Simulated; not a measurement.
Mg2Ir: course of a relaxation

Method: DFT PBE, scalar-relativistic, plane waves, PAW. (420 eV cutoff, 12×12×12 k-mesh, Gaussian smearing of 0.10 eV, no spin polarisation)

What was changed in Sn2Ir: Sn → Mg on all its sites, cell and atoms relaxed.

Spin–orbit coupling is left out, which can shift energies with elements as heavy as these.

Input:

```yaml
crystal:
  lattice:
    - [0.0, 3.2388592003, 3.2388592003]
    - [3.2388592003, 0.0, 3.2388592003]
    - [3.2388592003, 3.2388592003, 0.0]
  atoms:
    - { symbol: Mg, position: [0.25, 0.25, 0.25] }
    - { symbol: Mg, position: [0.75, 0.75, 0.75] }
    - { symbol: Ir, position: [0.0, 0.0, 0.0] }
basis:
  ecutwfc: 420
kpoints:
  mp_grid: { grid: [12, 12, 12] }
hamiltonian:
  xc: pbe
scf:
  occupations: { method: gaussian, width: 0.1 }
output:
  forces: true
  stress: true
  eigenvalues: true
relax:
  adjacent_minimum: "off"
  f_tol: 0.01
  max_steps: 60
  cell: { stress_tol: 0.1 }
```

F is the free energy. Steps run on the plane waves of an earlier cell, but the last one, and at times one on the way, on a freshly chosen basis, so a repeated geometry can differ a little in energy.

Steps:

| step | F − F(1) (eV) | largest force component (eV/Å) | V (Å³/atom) | P (GPa) |
| --- | --- | --- | --- | --- |
| 1 | 0.0000 | 0.000 | 22.651 | -7.09 |
| 2 | -0.1849 | 0.000 | 19.484 | 2.14 |
| 3 | -0.1947 | 0.000 | 20.135 | -0.42 |
| 4 | -0.1952 | 0.000 | 20.025 | -0.02 |
| 5 | -0.1940 | 0.000 | 20.025 | -0.01 |

Relaxed structure:

```cif
data_structure
_symmetry_space_group_name_H-M 'P 1'
_symmetry_Int_Tables_number 1
_cell_length_a 4.3961
_cell_length_b 4.3961
_cell_length_c 4.3961
_cell_angle_alpha 60.000
_cell_angle_beta 60.000
_cell_angle_gamma 60.000
_cell_volume 60.07
loop_
_atom_site_label
_atom_site_type_symbol
_atom_site_fract_x
_atom_site_fract_y
_atom_site_fract_z
_atom_site_occupancy
Mg1 Mg 0.25000 0.25000 0.25000 1
Mg2 Mg 0.75000 0.75000 0.75000 1
Ir1 Ir 0.00000 0.00000 0.00000 1
```

The structure is cubic, space group Fm-3m (No. 225). Conventional cell: a = 6.217 Å, b = 6.217 Å, c = 6.217 Å, α = 90.00°, β = 90.00°, γ = 90.00°. Mg (site symmetry -43m) is surrounded by 4 Ir at 2.69 Å. Ir (site symmetry m-3m) has 8 Mg at 2.69 Å as nearest neighbours.

The run converged. The run took about 23 core-seconds.